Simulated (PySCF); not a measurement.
**Data sheet of borane carbonyl, H3B–CO (CH3BO; SMILES B.[C-]#[O+], written as two fragments though boron and carbon are bonded)**

```csv
quantity,value,level,conditions
dipole moment,1.09 D,"PBE/def2-TZVPD, PySCF",[1]
dipole moment,1.21 D,"PBE0/def2-TZVPD, PySCF",[1]
highest occupied level,-8.30 eV,"PBE/def2-TZVPD, PySCF",[1]
highest occupied level,-9.60 eV,"PBE0/def2-TZVPD, PySCF",[1]
mean static polarisability,35.5 bohr³,"PBE/def2-TZVPD, PySCF",[1]
mean static polarisability,34.3 bohr³,"PBE0/def2-TZVPD, PySCF",[1]
orbital gap,5.73 eV,"PBE/def2-TZVPD, PySCF",[1]
orbital gap,8.05 eV,"PBE0/def2-TZVPD, PySCF",[1]
```

[1] gas phase, geometry PBE-D3(BJ)/def2-TZVP.

Each value carries the errors of the level beside it; levels differ from row to row.
